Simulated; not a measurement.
The relaxed structure here is a generated cell of GeSe: the first start was made by placing the elements on the sites of a structure type, and the end was not matched to a known phase here, so it may be hypothetical. Known forms of GeSe include space group No. 62.

One stationary structure of GeSe. Space group P-6m2 (No. 187), AFLOW prototype AB_hP2_187_d_a (B_h, as in WC). Method: PBEsol (plane waves to 420 eV, PAW, scalar-relativistic).

```cif
data_GeSe
_chemical_formula_sum 'Ge1 Se1'
_space_group_name_H-M_alt 'P 1'
_space_group_IT_number 1
_cell_length_a 3.69600
_cell_length_b 3.69600
_cell_length_c 3.63737
_cell_angle_alpha 90.000
_cell_angle_beta 90.000
_cell_angle_gamma 120.000
loop_
_space_group_symop_operation_xyz
  'x, y, z'
loop_
_atom_site_label
_atom_site_type_symbol
_atom_site_fract_x
_atom_site_fract_y
_atom_site_fract_z
_atom_site_occupancy
Ge1 Ge 0.00000 0.00000 0.00000 1
Se1 Se 0.33333 0.66667 0.50000 1
```

| Property | Result |
|---|---|
| Volume per atom | 21.52 Å³ |
| Band gap | no gap (metallic) |
| Density of states at the Fermi level | about 0.43 states/eV/atom (0.05 eV Fermi–Dirac broadening, 15×15×13 k-mesh) |
| Shortest distances | Ge–Se 2.80 Å |
| k-mesh | 15×15×13 |

Band energies at high-symmetry points (eV from the Fermi level; labels of this space group; no spin-orbit coupling), from −5 eV up to 2.4 eV:

```
point                     energies
-----  ---------------------------
Γ                -3.22 -1.60 -1.60
M      -3.16 -2.07 -1.48 1.96 2.36
K             -1.13 0.83 1.41 2.08
A            -0.58 -0.58 1.26 1.36
L                       -1.54 1.18
H                      -3.40 -1.61
```

No spin polarisation in the result.

The run could not lower the symmetry of its start; a shaken copy of this end point relaxes with PBEsol to P3m1 (No. 156), 0.09 eV/atom lower.
